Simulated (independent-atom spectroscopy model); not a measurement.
**Angle-resolved photoemission from 3.6 nm SnO₂ on InP**

Simulated: angle-resolved photoelectron peak ratio of a uniform film on a substrate, with effective attenuation lengths from TPP-2M inelastic mean free paths (nominal band gaps) corrected for elastic scattering by the single-scattering albedo, Dirac-Hartree-Slater cross sections, magic-angle geometry in the dipole approximation. Angles are from the surface normal. Film SnO₂ (6.82 g/cm³) on InP (4.81 g/cm³), photon energy 1253.6 eV, peaks Sn 3d5/2 (film) and In 3d5/2 (substrate).

Attenuation lengths: 1.19 nm for the film peak in the film, 1.24 nm for the substrate peak in the film and 1.61 nm in the substrate.

The ratio is R = R∞·[1 − exp(−d/(L_f cos θ))]/exp(−d/(L_s cos θ)), with L_f and L_s the first two lengths and R∞ = 1.123 the ratio of the bulk signals, which holds the third.

```tsv
emission angle (°)	film/substrate ratio
0	19.4
10	20.4
20	23.6
30	31.0
40	48.5
45	66.9
50	101
55	175
```
